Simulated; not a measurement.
One crystal and one scan (scan of one atom of the cell) at two levels, PBE-D3(BJ) (plane waves to 420 eV, PAW, scalar-relativistic) and PBEsol-D3(BJ) (plane waves to 420 eV, PAW, scalar-relativistic), each from its own relaxed cell and on its own Γ-centred k mesh (9×9×9 and 12×12×12). The cell shown is that of PBE-D3(BJ).

Starting cell, As (A7 type, space group R-3m):

```
As
1.0
    1.89202     1.09236     3.36884
   -1.89202     1.09236     3.36884
    0.00000    -2.18472     3.36884
As
2
Direct
  0.23031   0.23031   0.23031
  0.76969   0.76969   0.76969
```

In each cell atom 2 (As, nearest neighbour As at 2.535 Å in the PBE-D3(BJ) cell and 2.518 Å in the PBEsol-D3(BJ) cell; its periodic images, at least 3.78 and 3.75 Å away, move with it) moves by s·(0.707, 0.707, 0.000) (along Cartesian [110]), the rest being held.

The energy includes the smearing's −TS. As was relaxed with its symmetry unable to fall. The PAW data are the program's earlier set. With partly filled bands, energies and forces of such displacements shift with the k mesh and the smearing. Both scans cover s from -0.250 to 0.250 Å.

ΔE (meV/cell), each from the undisplaced structure of its own level:

| s (Å) | PBE-D3(BJ) | PBEsol-D3(BJ) |
|---|---|---|
| -0.250 | 139 | withheld |
| -0.200 | 86 | 76 |
| -0.150 | 47 | 41 |
| -0.100 | 20 | 18 |
| -0.050 | 5 | 4 |
| 0.000 | 0 | 0 |
| 0.050 | 5 | 4 |
| 0.100 | 18 | 15 |
| 0.150 | 39 | 32 |
| 0.200 | 67 | 56 |
| 0.250 | 104 | 90 |

**Question.** Estimate the PBEsol-D3(BJ) value at -0.250 from the PBE-D3(BJ) value there and the ratio of the two levels in the two nearest given rows on that side of the minimum.

**Answer.** At -0.200 and -0.150 the ratio PBEsol-D3(BJ)/PBE-D3(BJ) averages 0.878, which gives 0.878 × 139 = 122 meV/cell. The calculation gives 125 meV/cell, -10.1 % against PBE-D3(BJ).

(For displaced atoms, the force is minus the slope of the energy, and its curvature is a force constant, which sets phonon frequencies.)
